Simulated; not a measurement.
## LaSnBi, settings compared

The command:

```bash
dft run input.yaml --threads 1 --pin off --max-ram 2560MiB --backend cpu --events-out ev --progress --plain --runs-dir out
```

Input:

```yaml
crystal:
  lattice:
    - [2.552411, 4.420905, 0.0]
    - [-2.552411, 4.420905, 0.0]
    - [0.0, 0.0, 7.99486]
  atoms:
    - { symbol: La, position: [0.0, 0.0, 0.0] }
    - { symbol: La, position: [0.0, 0.0, 0.5] }
    - { symbol: Bi, position: [0.3333, 0.3334, 0.6907] }
    - { symbol: Bi, position: [0.6666, 0.6667, 0.1907] }
    - { symbol: Sn, position: [0.3333, 0.3334, 0.2802] }
    - { symbol: Sn, position: [0.6666, 0.6667, 0.7802] }
  symmetry: { tolerance: 0.0003 }
kpoints:
  mp_grid: { grid: [4, 4, 3], shift: [0, 0, 0] }
magnetization:
  spin_polarized: false
scf:
  occupations: { method: fermi_dirac }
hamiltonian:
  pseudopotentials: { kind: paw }
  xc: pbe
basis:
  ecutwfc: 420
output:
  forces: true
  stress: true
  eigenvalues: true
```

Origin of the cell: a known structure type with other elements, at an estimated volume, so it need not be a known compound.

The smearing width isn't typed, so it takes its default of 0.1 eV.

Output of this run (shortened):

```
Warning: the atoms were moved onto the symmetric positions of the space group found under crystal.symmetry.tolerance 3.0e-4 (fractional; no operation is sought that the atoms, as they stand i […]
Pseudopotentials: kind: paw
Pseudopotential: La, paw, valence charge 11, recommended cutoff 420 eV (normal), La.paw
Pseudopotential: Bi, paw, valence charge 15, recommended cutoff 420 eV (normal), Bi.paw
Pseudopotential: Sn, paw, valence charge 14, recommended cutoff 420 eV (normal), Sn.paw
Functional definition: PBE
  exchange = pbe_x(kappa = kappa, mu = beta*pi^2/3)
  correlation = pbe_c(beta = beta)
Crystal: 6 atoms, lattice volume = 180.427 Å³
Basis set: ecut = 420 eV, 3537 PW (Γ), exchange–correlation on 72×72×108 points (8 copies of the dense FFT grid, shifted against one another)
Bands: 48, of which v1, the nominal top of the filled ones, is band 40 counted from 1 (39 counted from 0)
Symmetry: 12 space group operations
[… 8 lines left out …]
Initial density: superposition of atomic densities (neutral atoms: chi_scale 0, normalization atom), corrected by the library's trained network
Functional: x = pbe(κ = 0.804, μ = 0.219515), c = pbe(β = 0.066725)
SCF iter   1: F=—  HF=-49343.658125 eV  Δρ=2.71e-3  dr2=1.78e-2
SCF iter   2: F=—  HF=-49343.661624 eV  Δρ=1.67e-3  dr2=7.33e-3
SCF iter   3: F=—  HF=-49343.661271 eV  Δρ=3.63e-4  dr2=4.16e-4
SCF iter   4: F=—  HF=-49343.661222 eV  Δρ=1.66e-4  dr2=8.25e-5
SCF iter   5: F=—  HF=-49343.661280 eV  Δρ=4.86e-5  dr2=8.50e-6
SCF iter   6: F=—  HF=-49343.661280 eV  Δρ=1.50e-5  dr2=8.05e-7
SCF iter   7: F=-49343.661280 eV  HF=-49343.661280 eV  Δρ=5.20e-6  dr2=7.25e-8
SCF 1 converged in 7 iterations: F = -49343.661280 eV  dr2 = 7.25e-8
SCF converged after 7 iterations
Free energy (F): -49343.661280 eV
Harris-Foulkes:  -49343.661280 eV  (|F-HF|=1.02e-8)
Internal energy: -49343.457485 eV  (E = F + TS)
E sigma→0 (E₀):  -49343.559382 eV
Entropy (-TS):   -0.203795 eV (-33.966 meV/atom)
Fermi energy:    12.136629 eV
--- Per-component energies (eV) ---
  E_band       = -354.689582
  E_kinetic    = 1371.155821
  E_local      = -5441.534136  (includes V_loc(G=0)·N_el)
  E_nonlocal   = 1245.542995
  E_hartree    = 2329.854374
  E_xc         = -1350.043841
  E_vxc        = -780.893417  (∫ρ·V_xc dr)
  E_paw        = -40431.750614  (= ΣΔE_a)
  E_vpaw       = -1408.669830  (= ΣTr[D̂ρ^β])
  E_aug_tail   = -0.000881  (compensation charges beyond the density's cutoff)
  E_ewald      = -7066.681202
  E_smearing   = -0.203795  (= −TS)
  Σ components = -49343.661280   (vs F -49343.661280, Δ=0.00e0)
--- Forces (eV/Å), atoms counted from 1 ---
  atom   1  La    -0.000000     0.000000    -0.331022
  atom   2  La     0.000000    -0.000000    -0.331022
  atom   3  Bi    -0.000000    -0.000000     0.869075
  atom   4  Bi     0.000000     0.000000     0.869075
  atom   5  Sn     0.000000    -0.000000    -0.538091
  atom   6  Sn     0.000000     0.000000    -0.538091
  max |Σ_I F_I| component: 7.61e-5 eV/Å
--- Stress (GPa, compression-positive) ---
        6.941260       0.000000       0.000000
       -0.000000       6.941260       0.000000
        0.000000      -0.000000       3.970455
  P = ⅓ Tr σ = 5.9510 GPa (59.510 kbar)
```

The same input was run again with these changes:

1. `accuracy` default → low
2. `scf.occupations.method` fermi_dirac → gaussian; `scf.occupations.width` default → 0.15; `basis.ecutrho_ratio` default → 6
3. `crystal.atoms[0].symbol` La → Xx; `scf.max_iter` default → 50

```csv
run,end,SCF iterations,P (GPa),max force component (eV/Å),gap on mesh (eV),moment (μB),ΔE(σ→0) (meV/atom)
base,converged,7,5.95,0.869,none,–,0
1,converged,7,5.95,0.869,none,–,0.00
2,converged,7,5.96,0.825,none,–,-0.01
3,input refused,0,–,–,–,–,–
```

Energies are compared only where functional, datasets, charge and starting cell are the same.

Caveats of the base run: no spin-orbit coupling, though heavy elements are present; the k mesh is coarse if the cell is a metal.

Time of the base run: 7.6 s on 1 thread of Arm Neoverse V1, with other jobs on the host, peak memory 0.41 GiB, from the program's own first density.
